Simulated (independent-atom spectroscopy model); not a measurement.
# Electron mean free paths of BaHgGeSe₄

Material: BaHgGeSe₄, density 5.813 g/cm³ (from a cell in the Crystallography Open Database). Computed with TPP-2M (inelastic) and free-atom Dirac partial waves (elastic, transport); the effective attenuation length for overlayers is L = λ(1 − 0.738 ω) with albedo ω = λ/(λ + λ_tr). The TPP-2M gap parameter is set to 0, which shortens the paths if the solid is an insulator. Both formulas are extrapolated above 2 keV.

TPP-2M valence count per formula unit: 42; free-electron plasmon energy 16.7 eV.

```tsv
energy (eV)	inelastic λ (nm)	elastic (nm)	transport (nm)	albedo	attenuation length (nm)
100	0.525	0.434	1.62	0.244	0.430
200	0.717	0.575	1.90	0.274	0.572
300	0.912	0.696	2.29	0.285	0.720
1000	2.13	1.29	6.46	0.248	1.74
1180	2.42	1.41	7.84	0.236	2.00
2000	3.66	1.89	14.9	0.198	3.13
7310	10.6	4.11	91.7	0.104	9.81
10000	13.9	5.01	146	0.087	13.0
```
